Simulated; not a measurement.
A run. Input:

Input:
```yaml
crystal:
  lattice:
    - [3.1873852994, -2.0355974329, 0.0]
    - [3.1873852994, 2.0355974329, 0.0]
    - [0.0, 0.0, 8.194996735]
  atoms:
    - { symbol: Cl, position: [0.8778505225, 0.1221494775, 0.6067132334] }
    - { symbol: Cl, position: [0.1221494775, 0.8778505225, 0.3932867666] }
    - { symbol: Cl, position: [0.6221494775, 0.3778505225, 0.1067132334] }
    - { symbol: Cl, position: [0.3778505225, 0.6221494775, 0.8932867666] }
kpoints:
  mp_grid: { grid: [8, 8, 4] }
  band_path:
    path:
      - [[0.0, 0.0, 0.0], [0.5, 0.5, 0.0], [0.351965832, 0.648034168, 0.0]]  # Γ-Y-F_0
      - [[-0.351965832, 0.351965832, 0.0], [0.0, 0.0, 0.0], [0.0, 0.0, 0.5], [-0.351965832, 0.351965832, 0.5]]  # Δ_0-Γ-Z-B_0
      - [[0.351965832, 0.648034168, 0.5], [0.5, 0.5, 0.5], [0.5, 0.5, 0.0]]  # G_0-T-Y
      - [[0.0, 0.0, 0.0], [0.0, 0.5, 0.0], [0.0, 0.5, 0.5], [0.0, 0.0, 0.5], [0.5, 0.5, 0.5]]  # Γ-S-R-Z-T
      - [VBM, CBM]
    npoints: 10
hamiltonian:
  xc: r2scan
  dispersion: d4
  pseudopotentials: { kind: paw }
scf:
  n_extra_bands: 8
  convergence: { dr2_threshold: 0.0000000001 }
  occupations: { method: fixed }
checkpoint: { write: static.run }
output:
  forces: true
  stress: true
  eigenvalues: true
  cutoff_correction: 700 eV
  dos:
    e_range: [-15.0, 12.0]
    de: 0.05
    nscf_kmesh: { grid: [12, 12, 5] }
    projected: { site_lists: { cell: [Cl] } }
```

Output (shortened):

```
Pseudopotential: Cl, paw, valence charge 7
Functional definition: r2SCAN
Crystal: 4 atoms, lattice volume = 106.342 Å³
Basis set: ecut = 500 eV, 2717 PW (Γ), exchange–correlation on 120×120×240 points (64 copies of the dense FFT grid, shifted against one another)
Bands: 22, of which v1, the nominal top of the filled ones, is band 14 counted from 1 (13 counted from 0)
Symmetry: 8 space group operations
Space group: Cmce (ITA 64), of the structure as read, at distance tolerance 4.7e-5 Å
k-points: 63 of 256
SCF iter   1: F=—  HF=-4334.780540 eV  |F-HF|=—  |Δ(HF+E_count)|=         —  Δρ=5.65e-3  dr2=2.52e-2  dr2_τ=7.09e-2  ethr=1.77e-3  ⟨swp⟩=5.0  Hψ=6336  notcnv=0  defer=378
preconditioner: auto → Resta (q_TF=auto, 2.184 Å⁻¹)
SCF iter   2: F=—  HF=-4334.789123 eV  |F-HF|=—  |Δ(HF+E_count)|=   8.58e-3  Δρ=2.64e-3  dr2=4.18e-3  dr2_τ=1.82e-4  ethr=9.01e-5  ⟨swp⟩=2.5  Hψ=2699  notcnv=0  defer=378
SCF iter   3: F=—  HF=-4334.788019 eV  |F-HF|=—  |Δ(HF+E_count)|=   1.10e-3  Δρ=5.02e-4  dr2=9.86e-5  dr2_τ=1.65e-5  ethr=1.49e-5  ⟨swp⟩=2.0  Hψ=1916  notcnv=0  defer=378
SCF iter   4: F=—  HF=-4334.788097 eV  |F-HF|=—  |Δ(HF+E_count)|=   7.78e-5  Δρ=1.15e-4  dr2=6.53e-6  dr2_τ=4.51e-7  ethr=3.52e-7  ⟨swp⟩=3.0  Hψ=2058  notcnv=0  defer=378
SCF iter   5: F=—  HF=-4334.788111 eV  |F-HF|=—  |Δ(HF+E_count)|=   1.41e-5  Δρ=1.09e-5  dr2=1.15e-7  dr2_τ=1.19e-8  ethr=2.33e-8  ⟨swp⟩=2.0  Hψ=1925  notcnv=0  defer=356
SCF iter   6: F=—  HF=-4334.788110 eV  |F-HF|=—  |Δ(HF+E_count)|=   1.01e-6  Δρ=2.01e-6  dr2=2.90e-9  dr2_τ=2.46e-10  ethr=4.12e-10  ⟨swp⟩=2.0  Hψ=1837  notcnv=0  defer=231
SCF iter   7: F=-4334.788110 eV  HF=-4334.788110 eV  |F-HF|=3.64e-11  |Δ(HF+E_count)|=   5.44e-9  Δρ=2.66e-7  dr2=7.83e-11  dr2_τ=6.41e-12  ethr=1.00e-12  ⟨swp⟩=11.0  Hψ=9745  notcnv=0
SCF 1 converged in 7 iterations: F = -4334.788110 eV  dr2 = 7.83e-11
NSCF: frozen V_eff on 52 k-points
NSCF: frozen V_eff on 52 k-points
NSCF: frozen V_eff on 52 k-points
NSCF: frozen V_eff on 52 k-points
NSCF: frozen V_eff on 41 k-points
NSCF: frozen V_eff on 8 k-points
NSCF: frozen V_eff on 7 k-points
NSCF: frozen V_eff on 5 k-points
NSCF: frozen V_eff on 125 k-points
NSCF: frozen V_eff on 129 k-points
SCF converged after 7 iterations
Free energy (F): -4334.788110 eV
Harris-Foulkes:  -4334.788110 eV  (|F-HF|=3.64e-11)
Internal energy: -4334.788110 eV  (E = F + TS)
E sigma→0 (E₀):  -4334.788110 eV
Estimated correction to a cutoff of 700 eV: -0.003027 eV
Fermi energy:    0.898830 eV
--- Per-component energies (eV) ---
  E_band       = -147.112869
  E_kinetic    = 637.157891
  E_local      = -1045.994657  (includes V_loc(G=0)·N_el)
  E_nonlocal   = 113.975428
  E_hartree    = 315.988637
  E_xc         = -412.063357
  E_vxc        = -532.980735  (∫ρ·V_xc dr)
  E_paw        = -2664.483802  (= ΣΔE_a)
  E_vpaw       = 20.396728  (= ΣTr[D̂ρ^β])
  E_aug_tail   = 0.000149  (compensation charges beyond the density's cutoff)
  E_vtau       = 28.354906  (kinetic-family band-sum trace: ∫τ·v_τ [+ j·A + Jᵃ·Aᵃ] dr)
  E_ewald      = -1278.528655
  E_disp       = -0.294118  (pairwise vdW)
  E_core_change = -0.545627  (= ΣΔE_core)
  E_smearing   =  0.000000  (= −TS)
  E_closure    = 0.000000  (closes the sum)
  Σ components = -4334.788110   (vs F -4334.788110, Δ=0.00e0)
  [band-id]    e_kinetic+e_local+e_nonlocal+2·e_hartree+e_vxc+e_vpaw+e_augmentation_tail+e_vtau = -147.113015   (vs E_band -147.112869, Δ=-1.46e-4)
--- Forces (eV/Å), atoms counted from 1 ---
  atom   1  Cl     0.00000000    -0.00187772     0.00084462
  atom   2  Cl     0.00000000     0.00187772    -0.00084462
  atom   3  Cl     0.00000000     0.00187772     0.00084462
  atom   4  Cl     0.00000000    -0.00187772    -0.00084462
  max |Σ_I F_I| component: 0.00e0 eV/Å
--- Stress (GPa, compression-positive) ---
       -0.000720       0.000000       0.000000
        0.000000       0.003911       0.000000
        0.000000       0.000000      -0.007618
  P = ⅓ Tr σ = -0.0015 GPa (-0.015 kbar)
--- Band table (eV; the first three rows and the last of 63) ---
  k-point 0: bands = ["-16.7145", "-16.3919", "-12.6283", "-11.7008", "-5.0223", "-3.6048", "-1.8401", "-1.7361", "-1.5441", "-1.4279", "-0.0252", "0.5006", "0.7739", "0.8988", "3.5148", "4.4668", "8.4566", "8.5760", "9.8962", "11.5163", "12.1597", "12.2107"]
  k-point 1: bands = ["-16.6726", "-16.4454", "-12.4961", "-11.8431", "-4.8333", "-3.8542", "-1.7665", "-1.6420", "-1.5279", "-1.4458", "-0.0332", "0.3706", "0.7932", "0.8815", "3.6301", "4.2940", "8.6075", "8.7213", "10.1836", "11.3228", "12.0442", "12.0588"]…
  k-point 2: bands = ["-16.5647", "-16.5647", "-12.1746", "-12.1746", "-4.3679", "-4.3679", "-1.6290", "-1.6290", "-1.4877", "-1.4877", "0.1026", "0.1026", "0.8383", "0.8383", "3.9348", "3.9348", "8.8157", "8.8157", "10.8399", "10.8399", "11.9533", "11.9533"]
  k-point 62: bands = ["-16.3370", "-16.3370", "-12.0202", "-12.0202", "-4.3061", "-4.3061", "-3.1566", "-3.1566", "-1.9539", "-1.9539", "-0.0164", "-0.0164", "0.0685", "0.0685", "3.8589", "3.8589", "10.2912", "10.2912", "11.1796", "11.1796", "11.5693", "11.5693"]
```

Cost: roughly 60 core-seconds on shared cores.

The r²SCAN+D4 relaxation kept the symmetry of its start. The substance is a gas or liquid at ambient conditions; this is its low-temperature solid.

Potentials: the later of the program's two PAW sets.

The program is a plane-wave DFT code.
